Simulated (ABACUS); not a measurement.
A self-consistent single point of Si (Fd-3m, 8 atoms in the cell; from Materials Project mp-149, changed as shown).

```
CELL_PARAMETERS angstrom
      5.42659     0.00000     0.00000
      0.00000     5.42659     0.00000
      0.00000     0.00000     5.42659
ATOMIC_POSITIONS crystal
  Si 0.25000 0.75000 0.25000
  Si 0.00000 0.00000 0.50000
  Si 0.25000 0.25000 0.75000
  Si 0.00000 0.50000 0.00000
  Si 0.75000 0.75000 0.75000
  Si 0.50000 0.00000 0.00000
  Si 0.75000 0.25000 0.25000
  Si 0.50000 0.50000 0.50000
```

Computed with LDA (PW92), numerical atomic orbitals SZP (confined pseudo-atomic orbitals with Gaussian additions; energy shift 0.01 Ry), PseudoDojo 0.4 standard norm-conserving LDA (tails mended) pseudopotentials in ABACUS 3.10.1.

ABACUS settings:

| key | value |
|---|---|
| basis | SZP numerical atomic orbitals, energy shift 0.01 Ry |
| KPT | Gamma 6 6 6 0 0 0 |
| basis_type | lcao |
| dft_functional | PWLDA |
| ecutwfc | 100 Ry |
| smearing_method | fd |
| smearing_sigma | 0.00367493 Ry |
| potentials | PseudoDojo 0.4 standard norm-conserving LDA (tails mended) |
| symmetry | 1 |
| symmetry_prec | 1e-05 |
| ks_solver | scalapack_gvx |
| scf_nmax | 100 |
| scf_thr | 1.0e-07 |
| mixing_type | broyden |

Problem. Estimate, at this level of theory: gap on the k-point mesh and pressure.

Solution. The run gave:

| Quantity | Value |
|---|---|
| Gap on the k-point mesh | 0.66 eV |
| Pressure | 4.27 GPa |

The gap is read on the k-point mesh of the run and can differ from the gap over the whole zone at this level.

For comparison: a first run was changed to give this one (lattice scaled by 0.98), and from it to this one the free energy rises by 10.8 meV/atom, the pressure goes from -1.21 to 4.27 GPa and the gap on the mesh goes from 0.746 to 0.660 eV.

The atom-centred basis is finite, which shifts total energies, pressures and gaps against plane waves. A single-zeta basis is rough, for pressures and forces above all. The structure comes from a collection of computed structures, made at another level of theory; the collection holds predicted forms beside known ones. Its lattice was then scaled.

The atomic orbitals were generated for these runs; they are not ABACUS's published sets and were checked against plane waves on a few crystals only.

“Tails mended”: in these copies of the files the far tail of each local potential was reset to the Coulomb form.
